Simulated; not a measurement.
Is this CdTe2Pb3 stable against decomposition?

These are results of DFT PBE, scalar-relativistic, plane waves, PAW, not measurements. All cells share a 420 eV cutoff and Γ-centred k meshes spaced about 0.3 Å⁻¹ or finer (0.25 for metals, 2π included). No spin polarisation.

Energies over the elements count from the elements' standard structures at the same level, with no fitted energy shifts.

Temperature and zero-point effects are left out. These runs have no spin–orbit coupling, which can matter for Pb and Te. The reference form of Te is held partly by dispersion forces, which this level lacks.

The competitors are the elements and 3 reference phases of this chemical system (from databases or known types: CdPb3, CdTe, TePb), relaxed at the same level; other known phases may be missing.

The candidate was reached from: a relaxed cell, shaken at random and relaxed again.

```cif
data_structure
_symmetry_space_group_name_H-M 'C2/m'
_symmetry_Int_Tables_number 12
_cell_length_a 6.4877
_cell_length_b 6.4612
_cell_length_c 9.8844
_cell_angle_alpha 90.000
_cell_angle_beta 102.415
_cell_angle_gamma 90.000
_cell_volume 404.65
loop_
_atom_site_label
_atom_site_type_symbol
_atom_site_symmetry_multiplicity
_atom_site_Wyckoff_symbol
_atom_site_fract_x
_atom_site_fract_y
_atom_site_fract_z
_atom_site_occupancy
Cd1 Cd 2 b 0.00000 0.50000 0.00000 1
Te1 Te 4 i 0.70459 0.50000 0.33831 1
Pb1 Pb 2 a 0.00000 0.00000 0.00000 1
Pb2 Pb 4 i 0.79162 0.50000 0.67195 1
```

Question: Where does it stand against these competitors?

Answer: Not stable. Its formation energy is -0.167 eV/atom. The lowest competing mixture at this composition is this:

```tsv
phase	space group	source	share of atoms	ΔE_f (eV/atom)
Pb	-	element	0.3333	-0.0066
CdTe	F-43m (No. 216)	COD	0.3333	-0.464
TePb	Fm-3m (No. 225)	textbook type	0.3333	-0.408
```

The lowest database cell of Pb (-0.0066) lies slightly below the reference, hence the non-zero entry.

The mixture lies at -0.293 eV/atom, and the candidate lies 126 meV/atom above it. It is metastable at best. Phonons aren't part of this comparison.
